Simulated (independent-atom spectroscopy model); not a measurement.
## Angle-resolved photoemission from 13 nm Nb on Si

Calculated: angle-resolved photoelectron peak ratio of a uniform film on a substrate, with effective attenuation lengths from TPP-2M inelastic mean free paths (nominal band gaps) corrected for elastic scattering by the single-scattering albedo, Dirac-Hartree-Slater cross sections, magic-angle geometry in the dipole approximation. Angles are from the surface normal. Film Nb (7.64 g/cm³) on Si (2.33 g/cm³), photon energy 9251.7 eV, peaks Nb 2p3/2 (film) and Si 1s (substrate).

Attenuation lengths: 8.32 nm for the film peak in the film, 8.89 nm for the substrate peak in the film and 12.1 nm in the substrate.

The ratio is R = R∞·[1 − exp(−d/(L_f cos θ))]/exp(−d/(L_s cos θ)), with L_f and L_s the first two lengths and R∞ = 1.841 the ratio of the bulk signals, which holds the third.

```
emission angle (°)  film/substrate ratio
                 0                  6.28
                10                  6.46
                20                  7.07
                30                  8.32
                40                  10.8
                45                  13.0
                50                  16.3
                55                  22.0
```
